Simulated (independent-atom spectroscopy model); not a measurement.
## Electron backscattering and penetration of Ag₂SnBiSe₄

Material: Ag₂SnBiSe₄, density 7.117 g/cm³ (from a DFT-relaxed cell). Monte Carlo simulation with 6000 electron tracks, free-atom Dirac elastic cross sections and the Joy-Luo stopping power; no straggling, secondaries or channelling.

Beam tilt 45° from the normal.

```csv
beam (keV),backscatter coefficient,mean exit energy / beam energy,depth holding 99 % of tracks (nm),median deposition depth (nm),radius holding 90 % of exits (nm)
10,0.49,0.76,420,110,240
20,0.49,0.78,1300,360,720
50,0.51,0.78,5800,1600,3200
```

Run: 2.4 s of CPU time on 1 thread of Intel(R) Xeon(R) Processor @ 2.60GHz (shared host), peak memory 0.87 GiB.
